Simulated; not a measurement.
An input:

Input:
```yaml
crystal:
  lattice:
    - [0.0, 2.6945132359, 2.6945132359]
    - [2.6945132359, 0.0, 2.6945132359]
    - [2.6945132359, 2.6945132359, 0.0]
  atoms:
    - { symbol: S, position: [0.75, 0.75, 0.75] }
    - { symbol: Zn, position: [0.0, 0.0, 0.0] }
kpoints:
  mp_grid: { grid: [9, 9, 9] }
  band_path:
    path:
      - [[0.0, 0.0, 0.0], [0.5, 0.0, 0.5], [0.625, 0.25, 0.625]]  # Γ-X-U
      - [[0.375, 0.375, 0.75], [0.0, 0.0, 0.0], [0.5, 0.5, 0.5], [0.5, 0.25, 0.75], [0.5, 0.0, 0.5]]  # K-Γ-L-W-X
      - [VBM, CBM]
    npoints: 18
hamiltonian:
  xc: r2scan
  pseudopotentials: { kind: paw }
scf:
  n_extra_bands: 8
  convergence: { dr2_threshold: 0.0000000001 }
  occupations: { method: fixed }
checkpoint: { write: static.run }
output:
  forces: true
  stress: true
  eigenvalues: true
  cutoff_correction: 700 eV
  dos:
    e_range: [-15.0, 12.0]
    de: 0.05
    nscf_kmesh: { grid: [13, 13, 13] }
    projected: { site_lists: { cell: [S, Zn] } }
```

Question: How many symmetry operations and irreducible k-points will the run report?

Answer: 24 operations, 35 of 729 k-points.

Question: With a cutoff of 500 eV, how many plane waves at Γ?

Answer: 965.

It took very roughly 17 core-seconds on shared server cores.

Space group F-43m (zinc blende). The cell was relaxed with r²SCAN under the symmetry of its start; phonons on a q-mesh show no instability.

Potentials: the later of the program's two PAW sets.

The program is a plane-wave DFT code.
